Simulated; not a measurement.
How far is this Ge6MoW2 from the hull?

Theory: DFT PBE, scalar-relativistic, plane waves, PAW. Settings: cutoff 420 eV, Γ-centred meshes spaced at most about 0.3 Å⁻¹, and about 0.25 Å⁻¹ or finer for metals (2π included), Gaussian smearing. No spin polarisation.

Formation energies are uncorrected and refer to the elements' standard structures at the same level.

Temperature and zero-point effects are left out. Spin–orbit coupling, which can matter for W, is left out.

The competitors are the elements and 6 reference phases of this chemical system (from databases or known types: Ge2Mo, Ge2W, Ge3Mo5, Ge3W5, GeMo3, MoW), relaxed at the same level; other known phases may be missing.

The candidate was reached from: Mo/W ordered on a cell of Ge2W.

```cif
data_structure
_symmetry_space_group_name_H-M 'I4/mmm'
_symmetry_Int_Tables_number 139
_cell_length_a 3.3411
_cell_length_b 3.3411
_cell_length_c 24.8639
_cell_angle_alpha 90.000
_cell_angle_beta 90.000
_cell_angle_gamma 90.000
_cell_volume 277.55
loop_
_atom_site_label
_atom_site_type_symbol
_atom_site_symmetry_multiplicity
_atom_site_Wyckoff_symbol
_atom_site_fract_x
_atom_site_fract_y
_atom_site_fract_z
_atom_site_occupancy
Ge1 Ge 4 e 0.50000 0.50000 0.27923 1
Ge2 Ge 4 e 0.00000 0.00000 0.44620 1
Ge3 Ge 4 e 0.00000 0.00000 0.11235 1
Mo1 Mo 2 a 0.00000 0.00000 0.00000 1
W1 W 4 e 0.50000 0.50000 0.16677 1
```

Task: Is it stable, and against what?

Result: Not stable. Its formation energy is 0.001 eV/atom. The lowest competing mixture at this composition is this:

```csv
phase,space group,source,share of atoms,ΔE_f (eV/atom)
Ge,-,element,0.4444,-0.0032
W,-,element,0.2222,0.000
Ge2Mo,Pnma (No. 62),Materials Project,0.3333,-0.162
```

The lowest database cell of Ge (-0.0032) lies slightly below the reference, hence the non-zero entry.

The mixture lies at -0.055 eV/atom, and the candidate lies 56 meV/atom above it. The candidate matches no cell in the subsets of the Crystallography Open Database and the Materials Project at hand. It is metastable at best. Whether it is a true minimum wasn't tested by phonons.
